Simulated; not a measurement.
Values for one crystal, relaxed and computed with plane-wave PAW PBE; other levels are named.

* **Volume per atom**: 13.29 Å³
* **Electronic character**: metallic (no gap)
* **Formation energy from the elements (no fitted shifts)**: -104 meV/atom
* **Pressure derivative B′**: 4.5
* **Density of states at the Fermi level**: 1.5 states/eV per atom (mean over ±0.08 eV)
* **Gap with spin–orbit coupling**: none (metallic)
* **Bulk modulus (Birch–Murnaghan fit)**: 225 GPa

Which compound is it?
A. BP, NiAs type
B. AlCo3B, anti-perovskite
C. AlBRu3, cubic perovskite
D. AsRu, CsCl type

C, AlBRu3, cubic perovskite

Space group Pm-3m (cubic perovskite). The start of the workflow was typed in or built on a structure type; neither database checked (COD, Materials Project) lists it. Whether it is the stable phase at ambient conditions was not checked. The PBE relaxation kept the symmetry of its start; whether a distortion lowers the energy is not shown. The run is not spin-polarised. The references are the lowest solids computed at this level, not always the standard phases. Spin–orbit coupling is left out wherever it is not named.

Potentials: the earlier of the program's two PAW sets.
